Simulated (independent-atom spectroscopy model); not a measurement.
**Microprobe k-ratios of CeMg₂Si₂**

Material: CeMg₂Si₂, density 3.906 g/cm³ (from a cell in the Crystallography Open Database). Simulated microprobe data: single-scattering Monte Carlo (8000 tracks, Dirac elastic cross sections, Joy-Luo stopping), k-ratios against notional pure-element standards, absorption on the way out, no fluorescence or Coster-Kronig feeding. H to Be give no line.

Beam 15 keV at normal incidence, take-off angle 40°.

```csv
line,mass share (%),k-ratio,k / mass fraction,escaping fraction,mean depth (nm)
Ce Lα,57.2,0.489,0.85,0.94,360
Mg Kα,19.9,0.107,0.54,0.40,460
Si Kα,22.9,0.155,0.68,0.53,450
```

Run: 0.83 s of CPU time on 1 thread of Intel(R) Xeon(R) Processor @ 2.60GHz (shared host), peak memory 0.87 GiB. The time includes the standards where they had not yet been cached.
